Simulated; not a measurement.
Starting cell, MoSe2 (2H-MoS2 type, space group P6_3/mmc):

```
CELL_PARAMETERS angstrom
      3.30541     0.00000     0.00000
     -1.65270     2.86257     0.00000
      0.00000     0.00000    13.09573
ATOMIC_POSITIONS crystal
  Mo 0.33333 0.66667 0.25000
  Mo 0.66667 0.33333 0.75000
  Se 0.33333 0.66667 0.62344
  Se 0.66667 0.33333 0.12344
  Se 0.66667 0.33333 0.37656
  Se 0.33333 0.66667 0.87656
```

Scan: atom 4 (Se, nearest neighbour Mo at 2.528 Å; its periodic images, 3.3 Å or more away, move with it) is displaced towards the nearest neighbour, direction (-0.654, 0.378, 0.656) in Cartesian axes, by s. The other atoms stay.

All values below come from r2SCAN+rVV10 (plane waves to 500 eV, PAW, scalar-relativistic). k mesh 9×9×2 (Γ-centred), Fermi-Dirac smearing 0.05 eV. Energies are smeared free energies. Left out: 2 of 11 points, with atoms too close for the PAW data. As the smearing reaches across the gap at some points, energies and forces of such displacements shift with the k mesh and the smearing. MoSe2 is run without spin polarisation. MoSe2 was relaxed with its symmetry unable to fall. ΔE is measured from the undisplaced structure. The last digit holds for this mesh only.

```tsv
s (Å)	ΔE (meV/cell)
-0.760	1637.4
-0.608	1202.9
-0.456	withheld
-0.304	398.9
-0.152	115.7
0.000	0.0
0.152	159.9
0.304	763.2
0.456	2071.1
```

Problem. Fit a polynomial form (powers 2, 3, 4) to the given rows and predict ΔE at s = -0.456.

Solution. Least squares on the 8 given rows: ΔE = (6177)·s² + (6769)·s³ + (3137)·s⁴, in meV/cell with s in Å; root-mean-square residual 11.38 meV/cell. At -0.456 the fit gives 778.2 meV/cell; the calculation gives 777.9 meV/cell, so the interpolation is off by 0.3 (+0.0 %). The quadratic term alone would give 1284.4 meV/cell.

(A displaced cell: forces are minus the slopes of the energy, force constants its curvatures, and phonons follow from these.)
